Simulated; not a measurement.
Input, command and steps of a relaxation.

```yaml
crystal:
  lattice:
    - [0.0, 3.3827042443, 3.3827042443]
    - [3.3827042443, 0.0, 3.3827042443]
    - [3.4191508894, 3.4191508894, -0.0364466451]
  atoms:
    - { symbol: Hf, position: [0.5, 0.5, 0.5] }
    - { symbol: Hf, position: [0.75, 0.75, 0.75] }
    - { symbol: Ni, position: [0.125, 0.125, 0.125] }
    - { symbol: Ni, position: [0.625, 0.125, 0.125] }
    - { symbol: Ni, position: [0.125, 0.125, 0.625] }
    - { symbol: Ni, position: [0.125, 0.625, 0.125] }
basis:
  ecutwfc: 420
kpoints:
  mp_grid: { grid: [10, 10, 10] }
hamiltonian:
  xc: pbesol
scf:
  occupations: { method: gaussian, width: 0.1 }
output:
  forces: true
  stress: true
  eigenvalues: true
relax:
  adjacent_minimum: "off"
  f_tol: 0.008
  max_steps: 40
  cell: { stress_tol: 0.015, fix: [a, b, gamma] }
```

```bash
dft run input.yaml --threads 1 --pin off --max-ram 2560MiB --backend cpu --events-out ev --progress --plain --runs-dir out
```

Computed with DFT PBEsol, scalar-relativistic, plane waves, PAW.

Of 5 frames 4 are shown, positions in Å and forces in eV/Å; the SCF threshold varies from step to step. Steps run on the plane waves of an earlier cell, with a Pulay correction in the pressure. The basis is chosen afresh for the last frame, the zero of the energies, and at times for earlier ones too; energy and pressure can step there, also at an unchanged geometry. Where two frames share a geometry here, they differ by under 2 meV/atom and 0.3 GPa. Spin polarisation was left out; whether the Ni atoms would carry moments isn't shown by this run.

```xyz
6
Lattice="0.0000 3.3827 3.3827 3.3827 0.0000 3.3827 3.4192 3.4192 -0.0364" Properties=species:S:1:pos:R:3:forces:R:3 pbc="T T T" step=1 free_energy_over_end_meV_per_atom=0.52 pressure_GPa=2.88
Hf    3.4009    3.4009    3.3645   -0.1001   -0.1001    0.1001
Hf    5.1014    5.1014    5.0467    0.1001    0.1001   -0.1001
Ni    0.8502    0.8502    0.8411    0.0000    0.0000    0.0000
Ni    0.8502    2.5416    2.5325    0.0000    0.0000    0.0000
Ni    2.5598    2.5598    0.8229    0.0000    0.0000    0.0000
Ni    2.5416    0.8502    2.5325    0.0000    0.0000    0.0000
6
Lattice="0.0000 3.3827 3.3827 3.3827 0.0000 3.3827 3.4178 3.4178 -0.0351" Properties=species:S:1:pos:R:3:forces:R:3 pbc="T T T" step=2 free_energy_over_end_meV_per_atom=0.27 pressure_GPa=3.04
Hf    3.3858    3.3858    3.3796    0.0662    0.0662   -0.0662
Hf    5.1148    5.1148    5.0333   -0.0662   -0.0662    0.0662
Ni    0.8501    0.8501    0.8413    0.0000    0.0000    0.0000
Ni    0.8501    2.5414    2.5326    0.0000    0.0000    0.0000
Ni    2.5590    2.5590    0.8238    0.0000    0.0000    0.0000
Ni    2.5414    0.8501    2.5326    0.0000    0.0000    0.0000
6
Lattice="0.0000 3.3827 3.3827 3.3827 0.0000 3.3827 3.4223 3.4223 -0.0396" Properties=species:S:1:pos:R:3:forces:R:3 pbc="T T T" step=3 free_energy_over_end_meV_per_atom=0.01 pressure_GPa=2.62
Hf    3.3926    3.3926    3.3728   -0.0015   -0.0015    0.0015
Hf    5.1137    5.1137    5.0345    0.0015    0.0015   -0.0015
Ni    0.8506    0.8506    0.8407    0.0000    0.0000    0.0000
Ni    0.8506    2.5420    2.5321    0.0000    0.0000    0.0000
Ni    2.5618    2.5618    0.8209    0.0000    0.0000    0.0000
Ni    2.5420    0.8506    2.5321    0.0000    0.0000    0.0000
6
Lattice="0.0000 3.3827 3.3827 3.3827 0.0000 3.3827 3.4239 3.4239 -0.0412" Properties=species:S:1:pos:R:3:forces:R:3 pbc="T T T" step=5 free_energy_over_end_meV_per_atom=0.00 pressure_GPa=2.48
Hf    3.3929    3.3929    3.3725   -0.0003   -0.0003    0.0003
Hf    5.1154    5.1154    5.0327    0.0003    0.0003   -0.0003
Ni    0.8508    0.8508    0.8405    0.0000    0.0000    0.0000
Ni    0.8508    2.5422    2.5319    0.0000    0.0000    0.0000
Ni    2.5628    2.5628    0.8199    0.0000    0.0000    0.0000
Ni    2.5422    0.8508    2.5319    0.0000    0.0000    0.0000
```

It took 3.6 min on 1 thread of Arm Neoverse V2, with other jobs on the host, peak memory 0.75 GiB.

Spin–orbit coupling is left out, which can shift energies with elements as heavy as these.